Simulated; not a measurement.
BaF2 (fluorite, Fm-3m) under volume change, the unnamed program at the PBE level (PAW), scaled uniformly.

| V (Å³/atom) | E − E(relaxed) (meV/atom) | P (GPa) | gap on the k-mesh (eV) |
|---|---|---|---|
| 18.482 | [?] | [?] | [?] |
| 19.092 | 13.9 | 3.87 | 7.00 |
| 19.701 | 3.3 | 1.77 | 6.87 |
| 20.310 | 0.0 | 0.00 | 6.73 |
| 20.919 | 2.9 | -1.49 | 6.60 |
| 21.529 | 11.0 | -2.74 | 6.47 |
| 22.138 | [?] | [?] | [?] |

Problem. What belongs in the gaps?

Solution. 
- 22.138, E − E(relaxed) (meV/atom): 23.4
- 22.138, P (GPa): -3.79
- 22.138, gap on the k-mesh (eV): 6.35
- 18.482, E − E(relaxed) (meV/atom): 33.2
- 18.482, P (GPa): 6.37
- 18.482, gap on the k-mesh (eV): 7.15

Problem. What does a third-order Birch–Murnaghan fit give for V₀, B₀ and B′?

Solution. V₀ = 20.31 Å³/atom, B₀ = 53.9 GPa, B′ = 4.7.

Problem. How does the gap respond to pressure near equilibrium?

Solution. dE_g/d ln V ≈ -4.4 eV, so dE_g/dP = −(dE_g/d ln V)/B₀ ≈ 82 meV/GPa (for the gap sampled on this mesh).

The PBE relaxation kept the symmetry of its start. Scalar-relativistic: spin–orbit coupling is off unless named, which matters more the heavier the elements.

Potentials: the later of the program's two PAW sets.
